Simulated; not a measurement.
Given:

SrAg2Ge2:
Space group I4/mmm (No. 139); a = 4.417 Å, b = 4.417 Å, c = 10.681 Å, α = 90.00°, β = 90.00°, γ = 90.00°

| atom | site | symmetry | x | y | z |
|---|---|---|---|---|---|
| Ge | 4e | 4mm | 0.0000 | 0.0000 | 0.3848 |
| Ag | 4d | -4m2 | 0.0000 | 0.5000 | 0.2500 |
| Sr | 2a | 4/mmm | 0.0000 | 0.0000 | 0.0000 |
(The calculation used a cell of 5 atoms; values per cell refer to that cell.)

This is the PBEsol-relaxed structure.

Problem. All from plane-wave PAW PBEsol, unless another level is named. Predict the electronic character.

Solution. metallic (no gap).

Problem. And the formation energy from the elements (no fitted shifts)?

Solution. -0.39 eV/atom.

Problem. And the density of states at the Fermi level?

Solution. 0.30 states/eV per atom (mean over ±0.08 eV).

The workflow started from an entry of the Crystallography Open Database (COD). Its standing as an ambient phase is unchecked. The PBEsol relaxation kept the symmetry of its start; whether a distortion lowers the energy is not shown. The run is not spin-polarised. The references are the lowest solids computed at this level, not always the standard phases. Spin–orbit coupling is left out wherever it is not named.

Potentials: the later of the program's two PAW sets.
